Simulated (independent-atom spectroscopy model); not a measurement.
X-ray reflectivity of ZrO₂ / Pt / Si

Calculated: specular X-ray reflectivity by Parratt recursion with Névot-Croce roughness and Henke factors; no beam divergence or background; θ is the grazing angle of incidence, not 2θ. Photon energy 8047.8 eV; layers from the top.

```
layer  density (g/cm³)  thickness (nm)  roughness of its top (nm)
 ZrO₂             5.17            13.2                       0.72
   Pt             21.1            6.32                       0.91
   Si             2.33       substrate                       0.72
```

```
θ (°)  log₁₀ R
  0.1    -0.01
 0.15    -0.02
  0.2    -0.03
 0.25    -0.04
  0.3    -0.07
 0.35    -0.16
  0.4    -0.39
 0.45    -0.30
  0.5    -0.27
 0.55    -0.40
  0.6    -0.65
 0.65    -0.82
  0.7    -0.95
 0.75    -1.27
  0.8    -1.94
 0.85    -3.13
  0.9    -3.08
 0.95    -3.60
    1    -2.90
 1.05    -2.44
  1.1    -2.39
 1.15    -2.60
  1.2    -2.93
 1.25    -3.02
  1.3    -3.02
 1.35    -3.24
  1.4    -3.85
 1.45    -4.81
  1.5    -4.22
 1.55    -4.23
  1.6    -4.69
 1.65    -4.58
  1.7    -4.21
 1.75    -4.19
  1.8    -4.44
 1.85    -4.85
  1.9    -4.89
 1.95    -4.82
    2    -5.01
 2.05    -5.55
  2.1    -6.10
 2.15    -5.73
  2.2    -5.71
 2.25    -6.09
  2.3    -6.52
 2.35    -6.19
  2.4    -6.08
 2.45    -6.29
  2.5    -6.76
 2.55    -6.95
  2.6    -6.78
 2.65    -6.86
  2.7    -7.27
 2.75    -7.86
  2.8    -7.66
 2.85    -7.56
  2.9    -7.81
 2.95    -8.37
    3    -8.44
 3.05    -8.22
```

The reflectivity stays below one half from 0.55° on. Away from its ends the grid shows 11 minima deeper than 0.02 in log₁₀ R, and log₁₀ R is -8.2 at 3.05°.
